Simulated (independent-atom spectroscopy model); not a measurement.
Model calculation of the angle-resolved photoelectron peak ratio of a uniform film on a substrate, with effective attenuation lengths from TPP-2M inelastic mean free paths (nominal band gaps) corrected for elastic scattering by the single-scattering albedo, Dirac-Hartree-Slater cross sections, magic-angle geometry in the dipole approximation. Angles are from the surface normal. Film MgO (3.26 g/cm³) on Al₂O₃ (3.95 g/cm³), photon energy 1253.6 eV, peaks Mg 2s (film) and Al 2s (substrate).

Attenuation lengths: 2.49 nm for the film peak in the film, 2.44 nm for the substrate peak in the film and 2.39 nm in the substrate.

Q: The model is R = R∞·[1 − exp(−d/(L_f cos θ))]/exp(−d/(L_s cos θ)), with L_f and L_s the lengths of the film and substrate peaks in the film, and R∞ = 0.8404 the ratio of the two bulk signals. How thick is the film?

```
emission angle (°)  film/substrate ratio
                 0                  75.4
                10                  80.8
                20                   101
                30                   152
```

A: d = 11 nm. At normal emission 1 − exp(−d/L_f) = 0.988 and exp(−d/L_s) = 0.0110, which gives R ≈ 75.4.
